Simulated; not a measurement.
## TiNi: input and output

input.yaml

```yaml
crystal:
  lattice:
    - [2.680874, 0.0, 0.0]
    - [0.0, 2.680874, 0.0]
    - [0.0, 0.0, 3.505908]
  atoms:
    - { symbol: Ni, position: [0.0, 0.0, 0.0] }
    - { symbol: Ti, position: [0.5, 0.5, 0.5] }
  symmetry: { tolerance: 0.0003 }
kpoints:
  mp_grid: { grid: [9, 9, 7], shift: [0, 0, 0] }
  band_path:
    path:
      - [0.0, 0.0, 0.0]
      - [0.0, 0.5, 0.0]
      - [0.5, 0.5, 0.0]
      - [0.0, 0.0, 0.0]
      - [0.0, 0.0, 0.5]
      - [0.0, 0.5, 0.5]
      - [0.5, 0.5, 0.5]
      - [0.0, 0.0, 0.5]
      - [0.0, 0.5, 0.0]
      - [0.0, 0.5, 0.5]
      - [0.5, 0.5, 0.0]
    npoints: 6
magnetization:
  spin_polarized: false
scf:
  occupations: { method: cold, width: 0.0972 }
  lower_state_search: "off"
  max_iter: 200
hamiltonian:
  pseudopotentials: { kind: paw }
  xc: lda
basis:
  ecutwfc: 420
  fft_grid_basis: typed
output:
  forces: true
  stress: true
  eigenvalues: true
  bader: true
  populations: true
  elf: true
  write_potential: true
  volumetric_format: npy
  dos:
    e_range: [-12, 8]
    de: 0.05
    projected: { site_lists: { Ni: [Ni], Ti: [Ti] } }
checkpoint:
  read: saved_state
```

The saved state is an earlier solution for the same cell, perhaps on another mesh. 

Output (shortened):

```
Free energy (F): -8224.4299 eV
Harris-Foulkes:  -8224.4299 eV  (|F-HF|=1.13e-9)
Internal energy: -8224.4280 eV  (E = F + TS)
E sigma→0 (E₀):  -8224.4293 eV
Entropy (-TS):   -0.0019 eV (-0.968 meV/atom)
Fermi energy:    17.0803 eV
--- Forces (eV/Å), atoms counted from 1 ---
  atom   1  Ni     0.0000     0.0000     0.0000
  atom   2  Ti     0.0000     0.0000     0.0000
--- Stress (GPa, compression-positive) ---
       -2.6496       0.0000       0.0000
        0.0000      -2.6496       0.0000
        0.0000       0.0000      -1.7103
  P = ⅓ Tr σ = -2.3365 GPa (-23.365 kbar)
--- Bader charges: 2 sites ---
  site symbol  charge [e]  shift [e]
     0     Ni     -0.9884     0.0039
     1     Ti      0.9884     0.0039
```

Absolute energies hang on the potentials; compare differences alone.

Origin: a known structure type with other elements, at an estimated volume, so it need not be a known compound. Caveats: no spin polarisation, so a magnetic state may lie lower.

The run behind this (2 atoms in its input) took 14 s of wall time on one thread (processor not recorded). The program was a development build.
